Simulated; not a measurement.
**How far is this NaCuH₃ from the hull?**

Computed with an electronic-structure code, DFT PBE, scalar-relativistic, plane waves, PAW. Settings: cutoff 420 eV, Γ-centred meshes spaced at most about 0.3 Å⁻¹, and about 0.25 Å⁻¹ or finer for metals (2π included), Gaussian smearing. No spin polarisation.

Formation energies are uncorrected and refer to the elements' standard structures at the same level (H₂ as a molecule).

These are static total energies at zero pressure. With hydrogen, zero-point motion can shift formation energies by some tens of meV/atom.

The competitors are the elements and 3 reference phases of this chemical system (from databases or known types: CuH, NaCu, NaH), relaxed at the same level; other known phases may be missing.

The candidate was reached from: perovskite family, AX3 layers stacked AB.

```cif
data_structure
_symmetry_space_group_name_H-M 'P 1'
_symmetry_Int_Tables_number 1
_cell_length_a 5.0750
_cell_length_b 5.0750
_cell_length_c 4.6434
_cell_angle_alpha 90.000
_cell_angle_beta 90.000
_cell_angle_gamma 120.000
_cell_volume 103.57
loop_
_atom_site_label
_atom_site_type_symbol
_atom_site_fract_x
_atom_site_fract_y
_atom_site_fract_z
_atom_site_occupancy
Na1 Na 0.33333 0.66667 0.75000 1
Na2 Na 0.66667 0.33333 0.25000 1
Cu1 Cu 0.00000 0.00000 0.00000 1
Cu2 Cu 0.00000 0.00000 0.50000 1
H1 H 0.85179 0.70358 0.75000 1
H2 H 0.29642 0.14821 0.75000 1
H3 H 0.85179 0.14821 0.75000 1
H4 H 0.14821 0.29642 0.25000 1
H5 H 0.70358 0.85179 0.25000 1
H6 H 0.14821 0.85179 0.25000 1
```

Question: Where does it stand against these competitors?

Answer: Not stable. Its formation energy is 0.039 eV/atom. The lowest competing mixture at this composition is this:

```csv
phase,space group,source,share of atoms,ΔE_f (eV/atom)
Cu,-,element,0.2000,-0.0001
H₂ gas,-,element,0.4000,0.000
NaH,Fm-3m (No. 225),COD,0.4000,-0.196
```

The lowest database cell of Cu (-0.0001) lies slightly below the reference, hence the non-zero entry.

The mixture lies at -0.078 eV/atom, and the candidate lies 117 meV/atom above it. The candidate matches no cell in the subsets of the Crystallography Open Database and the Materials Project at hand. At finite temperature the entropy of the gas favours decomposition further. It has the hexagonal perovskite (2H) type.
